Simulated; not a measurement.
The cell below belongs to a search over invented structures; it isn't taken from experiment.

Input and command of a plane-wave DFT calculation:

```yaml
crystal:
  lattice:
    - [2.7490089235, 0.0, 0.0]
    - [-1.3745044617, 2.380711563, 0.0]
    - [0.0, 0.0, 8.5648625115]
  atoms:
    - { symbol: Ru, position: [0.3333333333, 0.6666666667, 0.2544724428] }
    - { symbol: Ru, position: [0.3333333333, 0.6666666667, 0.7455275572] }
    - { symbol: Ru, position: [0.6666666667, 0.3333333333, 0.5] }
    - { symbol: Ir, position: [0.6666666667, 0.3333333333, 0.0] }
basis:
  ecutwfc: 420
kpoints:
  mp_grid: { grid: [18, 18, 6] }
hamiltonian:
  xc: pbe
scf:
  occupations: { method: gaussian, width: 0.1 }
output:
  forces: true
  stress: true
  eigenvalues: true
relax:
  adjacent_minimum: "off"
  f_tol: 0.01
  max_steps: 80
  cell: { stress_tol: 0.05 }
```

```bash
dft run input.yaml --threads 1 --pin off --max-ram 2560MiB --backend cpu --events-out ev --progress --plain --runs-dir out
```

Processor: Intel(R) Xeon(R) 6975P-C (Granite Rapids), 1 thread, on a host shared with other jobs.

**Question.** Estimate time, memory and problem size.

**Answer.** About 62 s, peak memory 0.56 GiB. It solves 39 bands at 148 k points (after reduction by symmetry) with about 1067 plane waves (on the last cell), in 36 SCF iterations over 5 ionic steps.
